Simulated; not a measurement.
**CHCl₃ on several surfaces: where does it stick?**

Plane-wave DFT, PBE+D3(BJ), scalar-relativistic PAW potentials, cutoff 420 eV, no spin-orbit coupling; no spin polarisation. One CHCl₃ on the relaxed slab of each surface, relaxed from 1 to 2 starts; the lowest end is kept. E_ads counts from the clean slab and the free molecule, negative is bound, no zero-point or thermal terms.

```tsv
surface	area per molecule (Å²)	slab thickness (Å)
ZnSe (F-43m)(111), top plane Zn	55	4.1
HfN (Fm-3m)(111), top plane Hf	35	6.5
MgO (Fm-3m)(100), top plane MgO	35	6.3
TaN (P-6m2)(100), top plane Ta	34	5.9
```

Problem. Order the surfaces by binding, and say what becomes of the molecule.

Solution.
```csv
surface,E_ads (eV),ends as,lowest atom over the slab (Å)
"TaN (P-6m2)(100), top plane Ta",-8.63,CCl + Cl + Cl + H,1.21
"HfN (Fm-3m)(111), top plane Hf",-8.01,Cl + Cl + HCCl,1.36
"MgO (Fm-3m)(100), top plane MgO",-0.67,one piece,1.99
"ZnSe (F-43m)(111), top plane Zn",-0.41,one piece,1.77
```

Problem. What does that mean for selective growth or etching at 500 K?

Solution. Where it stays in one piece the residence time is τ = 10⁻¹³ s × exp(−E_ads/k_BT): MgO (Fm-3m)(100), top plane MgO 10^-6 s, ZnSe (F-43m)(111), top plane Zn 10^-9 s. Where it came apart without a barrier in the relaxation, the energy is that of a reaction, and the way back is recombination. The spread of 8.22 eV between the strongest and the weakest surface is 191 k_BT, which favours TaN (P-6m2)(100), top plane Ta. Selectivity in a process also hangs on barriers, coverage, defects and the groups that really cover the surface; few starts were tried, so lower ends can exist.

Spin-orbit coupling, left out, matters for the members with heavy elements. Spin was left out for TaN (P-6m2)(100), top plane Ta, where a magnetic state may lie lower. Slabs are thin, meshes coarse (errors of a tenth or two of an eV), and their faces ideal or simply closed, not reconstructed as in a reactor.

Cost: about 630 core-minutes for the runs cited, on Arm Neoverse V2, Intel Xeon Platinum 8375C (Ice Lake), Intel Xeon Processor @ 2.50GHz (Skylake/Cascade Lake) and other processors (shared hosts).